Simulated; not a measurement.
Input:

SiO$_{2}$:
```cif
data_O16Si8
_chemical_formula_sum 'Si8 O16'
_space_group_name_H-M_alt 'Fd-3m :1'
_space_group_IT_number 227
_space_group_name_Hall 'F 4d 2 3 -1d'
_cell_length_a 7.46071
_cell_length_b 7.46071
_cell_length_c 7.46071
_cell_angle_alpha 90.000
_cell_angle_beta 90.000
_cell_angle_gamma 90.000
loop_
_atom_site_label
_atom_site_type_symbol
_atom_site_symmetry_multiplicity
_atom_site_Wyckoff_symbol
_atom_site_fract_x
_atom_site_fract_y
_atom_site_fract_z
_atom_site_occupancy
Si1 Si 8 a 0.00000 0.00000 0.00000 1
O1 O 16 c 0.12500 0.12500 0.12500 1
```
(The calculation used a cell of 6 atoms; values per cell refer to that cell.)

This is the PBE-relaxed structure.

Q: All from PBE in a plane-wave PAW code, unless another level is named. Estimate the electron effective mass.

A: 0.58 mₑ (isotropic).

Q: Predict the valence-band maximum.

A: on the Γ–L line, 92 % of the way from Γ.

Q: And the weight of the conduction-edge state by species (Voronoi cells)?

A: O 83 %, Si 17 %.

This is a known high-temperature phase of the composition, computed here at zero pressure and temperature. The cell was relaxed with PBE under the symmetry of its start; whether a distortion lowers the energy is not shown.

Potentials: the later of the program's two PAW sets.

Edges and masses are those of Kohn–Sham bands, whose gap is no quasiparticle gap.
